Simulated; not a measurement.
Mo:
```cif
data_Mo2
_chemical_formula_sum 'Mo2'
_space_group_name_H-M_alt 'Im-3m'
_space_group_IT_number 229
_space_group_name_Hall '-I 4 2 3'
_cell_length_a 3.12945
_cell_length_b 3.12945
_cell_length_c 3.12945
_cell_angle_alpha 90.000
_cell_angle_beta 90.000
_cell_angle_gamma 90.000
loop_
_atom_site_label
_atom_site_type_symbol
_atom_site_symmetry_multiplicity
_atom_site_Wyckoff_symbol
_atom_site_fract_x
_atom_site_fract_y
_atom_site_fract_z
_atom_site_occupancy
Mo1 Mo 2 a 0.00000 0.00000 0.00000 1
```
(The calculation used a cell of 1 atom; values per cell refer to that cell.)

This is the PBEsol-relaxed structure.

Q: All from the unnamed program at the PBEsol level (PAW), unless another level is named. Predict the Young's modulus.

A: 330 GPa.

Q: Give the elastic constants (relaxed ions, GPa).

A: C11 = 496, C12 = 173, C44 = 107.

Symmetry was held in the PBEsol relaxation. The run is not spin-polarised. As this level gives no gap, shear constants depend on the k-mesh and smearing (Fermi–Dirac, 0.1 eV here).

Potentials: the earlier of the program's two PAW sets. The files were generated under PBE; for other functionals the program regenerates the frozen cores, and for LDA and PBEsol the local potential too.
